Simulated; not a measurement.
Mg₄Te₃Se:
```cif
data_Mg4SeTe3
_chemical_formula_sum 'Mg4 Te3 Se1'
_space_group_name_H-M_alt 'P-4m2'
_space_group_IT_number 115
_space_group_name_Hall 'P -4 -2'
_cell_length_a 4.48989
_cell_length_b 4.48989
_cell_length_c 12.60189
_cell_angle_alpha 90.000
_cell_angle_beta 90.000
_cell_angle_gamma 90.000
loop_
_atom_site_label
_atom_site_type_symbol
_atom_site_symmetry_multiplicity
_atom_site_Wyckoff_symbol
_atom_site_fract_x
_atom_site_fract_y
_atom_site_fract_z
_atom_site_occupancy
Mg1 Mg 2 g 0.00000 0.50000 0.39236 1
Mg2 Mg 2 g 0.50000 0.00000 0.13126 1
Te1 Te 2 f 0.50000 0.50000 0.26207 1
Te2 Te 1 a 0.00000 0.00000 0.00000 1
Se1 Se 1 d 0.00000 0.00000 0.50000 1
```

Relaxed at zero pressure with DFT-r²SCAN with PAW potentials.

Q: The volume is lowered by 3 % and shape and atoms relax at that volume. What pressure results, and how do the axes share the change?

A: 1.3 GPa; a -1.0 %, b -1.0 %, c -1.1 %; the energy rises by 4 meV/atom.

Q: The gap sampled on the k-mesh is 2.80 eV before. And after?

A: 2.86 eV.

Q: Give the new structure.

A: 
Space group P-4m2 (No. 115); a = 4.446 Å, b = 4.446 Å, c = 12.464 Å, α = 90.00°, β = 90.00°, γ = 90.00°

```tsv
atom	site	symmetry	x	y	z
Mg	2g	2mm.	0.0000	0.5000	0.3927
Mg	2g	2mm.	0.5000	0.0000	0.1314
Te	2f	2mm.	0.5000	0.5000	0.2623
Te	1a	-4m2	0.0000	0.0000	0.0000
Se	1d	-4m2	0.0000	0.0000	0.5000
```

The phase is kept; no other phase was compared at this pressure.

The first step of the workflow began from a Materials Project structure, measured or hypothetical; the Crystallography Open Database copy checked does not list it. Whether it is the stable phase at ambient conditions was not checked. The r²SCAN relaxation kept the symmetry of its start; whether a distortion lowers the energy is not shown. Spin–orbit coupling is left out wherever it is not named.

Potentials: the later of the program's two PAW sets.
